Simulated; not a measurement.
A starting guess for MgTi4S8:

```xyz
13
Lattice="6.8400 0.0000 0.0000 -3.4200 5.9236 0.0000 0.0000 0.0000 5.8650" Properties=species:S:1:pos:R:3 pbc="T T T"
S      1.7100     0.9873     4.4659
S      0.0000     3.9491     4.4659
S      5.1300     0.9873     4.4659
S      3.4200     3.9491     4.4659
Ti     0.0000     0.0000     0.0000
Ti    -1.7100     2.9618     0.0000
Ti     3.4200     0.0000     0.0000
Ti     1.7100     2.9618     0.0000
S      0.0000     1.9745     1.3991
S     -1.7100     4.9363     1.3991
S      3.4200     1.9745     1.3991
S      1.7100     4.9363     1.3991
Mg     0.0000     0.0000     2.9325
```

Question: What pressure and largest force component does the unnamed program at the r²SCAN+D4 level (PAW) find here?

Answer: 2.9 GPa and 0.42 eV/Å.

Question: Cell and atoms are relaxed under the start's symmetry. What changes?

Answer: The volume grows by 3.9 % and the energy changes by -14 meV/atom; space group P-3m1. Structure at the end of this first relaxation, on a 6×6×6 k-mesh:
```xyz
13
Lattice="6.8136 0.0000 0.0000 -3.4068 5.9008 0.0000 0.0000 0.0000 6.1404" Properties=species:S:1:pos:R:3 pbc="T T T"
S      1.7097     0.9871     4.6876
S      0.0000     3.9338     4.7433
S      5.1039     0.9871     4.6876
S      3.4068     3.9266     4.6876
Ti     0.0000     0.0000     0.0000
Ti    -1.7034     2.9504     0.0000
Ti     3.4068     0.0000     0.0000
Ti     1.7034     2.9504     0.0000
S      0.0000     1.9742     1.4528
S     -1.6971     4.9137     1.4528
S      3.4068     1.9669     1.3971
S      1.6971     4.9137     1.4528
Mg     0.0000     0.0000     3.0702
```

The cell is a constructed one: 1T-TiS2 intercalated with Mg, one Mg for four TiS2 units; neither database checked (COD, Materials Project) lists it. Whether it is the stable phase at ambient conditions was not checked. The cell was relaxed with r²SCAN+D4 under the symmetry of its start; whether a distortion lowers the energy is not shown. No spin polarisation was allowed.

Potentials: the later of the program's two PAW sets.
